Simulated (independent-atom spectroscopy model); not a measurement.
# TiClO: X-ray fluorescence

Material: TiClO, density 3.223 g/cm³ (from a cell in the Crystallography Open Database). Calculated with the Sherman equation for a thick sample under monochromatic light: primary fluorescence only, ideal detector. Only a fixed set of main lines is modelled (Kα, Kβ; from Sc Lℓ, Lη, Lα, Lβ1-4,6,15, Lγ1-3; from Gd Mα and Mβ, which are rough), and Siegbahn partners within 80 eV are merged at their weighted mean. Lines under 1 keV or 0.3 % are left out.

Conditions: 12 keV photons, incidence 45°, take-off 45° from the surface.

```csv
energy (keV),assignment,relative intensity,depth (μm)
2.622,"Cl Kα1,2",12.5,5.4
2.816,"Cl Kβ1,3",1.2,6.4
4.509,"Ti Kα1,2",100.0,7.6
4.932,"Ti Kβ1,3",15.8,9.2
```

The depth is the 1/e sampling depth of each line in this geometry.

Q: How do the shares of the listed intensity compare with the atomic fractions?

A: Ti: 89.4 % of the intensity, 33.3 % of the atoms; Cl: 10.6 % of the intensity, 33.3 % of the atoms. Excitation, fluorescence yield and absorption in the matrix differ from line to line. No peak is listed for O (not excited, outside the range or under the cut).
